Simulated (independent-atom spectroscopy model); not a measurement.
X-ray reflectivity of MoSe₂ / Si

Calculated: specular X-ray reflectivity by Parratt recursion with Névot-Croce roughness and Henke factors; no beam divergence or background; θ is the grazing angle of incidence, not 2θ. Photon energy 17479.3 eV; layers from the top.

```csv
layer,density (g/cm³),thickness (nm),roughness of its top (nm)
MoSe₂,6.6,29.5,0.73
Si,2.33,substrate,0.9
```

```
θ (°)  log₁₀ R
 0.07    -0.02
 0.09    -0.03
 0.11    -0.04
 0.13    -0.06
 0.15    -0.13
 0.17    -0.89
 0.19    -0.85
 0.21    -1.93
 0.23    -1.38
 0.25    -1.93
 0.27    -2.20
 0.29    -1.94
 0.31    -2.64
 0.33    -2.62
 0.35    -2.40
 0.37    -3.03
 0.39    -3.12
 0.41    -2.82
 0.43    -3.29
 0.45    -3.66
 0.47    -3.23
 0.49    -3.51
 0.51    -4.15
 0.53    -3.67
 0.55    -3.76
 0.57    -4.43
 0.59    -4.15
 0.61    -4.06
 0.63    -4.56
 0.65    -4.68
 0.67    -4.42
 0.69    -4.72
 0.71    -5.16
 0.73    -4.85
 0.75    -4.95
 0.77    -5.44
 0.79    -5.33
 0.81    -5.26
 0.83    -5.63
 0.85    -5.82
 0.87    -5.65
 0.89    -5.85
 0.91    -6.22
 0.93    -6.09
 0.95    -6.15
 0.97    -6.50
 0.99    -6.57
 1.01    -6.52
 1.03    -6.77
 1.05    -7.00
 1.07    -6.95
 1.09    -7.08
 1.11    -7.37
 1.13    -7.41
 1.15    -7.45
 1.17    -7.70
 1.19    -7.86
 1.21    -7.88
 1.23    -8.05
 1.25    -8.28
```

The reflectivity stays below one half from 0.17° on. Away from its ends the grid shows 15 minima deeper than 0.02 in log₁₀ R, and log₁₀ R is -8.3 at 1.25°. Above the critical angle this step would barely resolve the fastest fringes.
